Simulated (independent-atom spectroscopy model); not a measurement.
# X-ray reflectivity of Hf / Al / Si

Calculated: specular X-ray reflectivity by Parratt recursion with Névot-Croce roughness and Henke factors; no beam divergence or background; θ is the grazing angle of incidence, not 2θ. Photon energy 10000 eV; layers from the top.

```csv
layer,density (g/cm³),thickness (nm),roughness of its top (nm)
Hf,11.76,4.73,0.17
Al,2.44,2.61,0.87
Si,2.33,substrate,0.24
```

(θ (°), log₁₀ R): (0.100, -0.05), (0.150, -0.08), (0.200, -0.23), (0.250, -0.37), (0.300, -0.52), (0.350, -0.69), (0.400, -0.87), (0.450, -1.07), (0.500, -1.29), (0.550, -1.54), (0.600, -1.81), (0.650, -2.11), (0.700, -2.43), (0.750, -2.74), (0.800, -2.98), (0.850, -3.08), (0.900, -3.08), (0.950, -3.06), (1.000, -3.06), (1.050, -3.08), (1.100, -3.14), (1.150, -3.21), (1.200, -3.30), (1.250, -3.41), (1.300, -3.52), (1.350, -3.64), (1.400, -3.74), (1.450, -3.83), (1.500, -3.90), (1.550, -3.96), (1.600, -4.01), (1.650, -4.06), (1.700, -4.10), (1.750, -4.15), (1.800, -4.21), (1.850, -4.26), (1.900, -4.32), (1.950, -4.37), (2.000, -4.43), (2.050, -4.48), (2.100, -4.53), (2.150, -4.58), (2.200, -4.63), (2.250, -4.68), (2.300, -4.73), (2.350, -4.78), (2.400, -4.82), (2.450, -4.87), (2.500, -4.91), (2.550, -4.96)

The reflectivity stays below one half from 0.25° on. Away from its ends the grid shows 1 minimum deeper than 0.02 in log₁₀ R, and log₁₀ R is -5.0 at 2.55°.
